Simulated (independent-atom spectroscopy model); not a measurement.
Simulated microprobe data: single-scattering Monte Carlo (8000 tracks, Dirac elastic cross sections, Joy-Luo stopping), k-ratios against notional pure-element standards, absorption on the way out, no fluorescence or Coster-Kronig feeding. H to Be give no line.

**Question.** At 15 keV and take-off angle 40° a compound of density 8.569 g/cm³ gives the k-ratios La Lα 0.342, Sb Lα 0.306, Rh Lα 0.273. It holds only these elements. What is its simplest formula?

**Answer.** The composition follows by iterating the matrix correction: LaSbRh, with mass fractions La 38.2 %, Sb 33.5 %, Rh 28.3 %. The matrix corrections, mass fraction over k-ratio, are La 1.12, Sb 1.09, Rh 1.04; the escaping fractions of the generated X-rays are La 0.87, Sb 0.83, Rh 0.80.

Run: 0.74 s of CPU time on 1 thread of Intel(R) Xeon(R) Processor @ 2.60GHz (shared host), peak memory 0.87 GiB. The time includes the standards where they had not yet been cached.
